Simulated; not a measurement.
LiMgBN2 (space group I-4m2)

```xyz
5
Lattice="-1.8848 1.8848 4.4300 1.8848 -1.8848 4.4300 1.8848 1.8848 -4.4300" Properties=species:S:1:pos:R:3 pbc="T T T"
Li     1.8848     0.0000     2.2150
Mg     0.0000     1.8848     2.2150
B      0.0000     0.0000     4.4300
N      0.0000     0.0000     5.7665
N      0.0000     0.0000     3.0935
```

The slice is a (001) plane (indices of the conventional cell) through the point (0.651, 0.651, 0.000) (fractional), spanned by u = [101] and v = [011] in vectors of this cell: u (3.77 Å) and v (3.77 Å, at 90° to u). It covers one period; positions are fractions (u, v).

Level of theory: r2SCAN (plane waves to 500 eV, PAW, scalar-relativistic). k mesh 12×12×12. These are valence fields of a PAW run, semicore shells included where kept as valence: close to a nucleus they are smooth pseudo fields. LiMgBN2 was relaxed with its symmetry unable to fall. This structure of LiMgBN2 comes from the Materials Project and wasn't matched to a measured cell, so whether it has been observed is unchecked.

Question: Sketch the valence electron density on this plane as a map.

Answer: 
```
v \ u  0.00  0.12  0.25  0.38  0.50  0.62  0.75  0.88
-----  ----  ----  ----  ----  ----  ----  ----  ----
0.88    0.4   0.1  -0.5  -1.1  -1.4  -1.1  -0.5   0.1
0.75   -0.3  -0.5  -0.9  -1.3  -1.6  -1.3  -0.9  -0.5
0.62   -0.8  -1.0  -1.3  -1.5  -1.6  -1.5  -1.3  -1.0
0.50   -0.9  -1.1  -1.5  -1.6  -1.6  -1.6  -1.5  -1.1
0.38   -0.8  -1.0  -1.3  -1.5  -1.6  -1.5  -1.3  -1.0
0.25   -0.3  -0.5  -0.9  -1.3  -1.6  -1.3  -0.9  -0.5
0.12    0.4   0.1  -0.5  -1.1  -1.4  -1.1  -0.5   0.1
0.00    0.5   0.4  -0.4  -1.0  -1.3  -1.0  -0.4   0.4
```

Values: log₁₀ of the valence density in e/Å³. The scale is logarithmic, as a density can span decades between atoms and voids.
